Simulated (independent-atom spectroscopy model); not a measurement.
# Sc: electron backscattering and penetration

Material: Sc, density 2.99 g/cm³ (nominal value). Monte Carlo simulation with 6000 electron tracks, free-atom Dirac elastic cross sections and the Joy-Luo stopping power; no straggling, secondaries or channelling.

Beam tilt 30° from the normal.

```tsv
beam (keV)	backscatter coefficient	mean exit energy / beam energy	depth holding 99 % of tracks (nm)	median deposition depth (nm)	radius holding 90 % of exits (nm)
2	0.30	0.66	72	21	40
3	0.30	0.68	130	40	76
15	0.29	0.68	1800	560	1100
```

Run: 0.74 s of CPU time on 1 thread of Intel(R) Xeon(R) Processor @ 2.60GHz (shared host), peak memory 0.87 GiB.
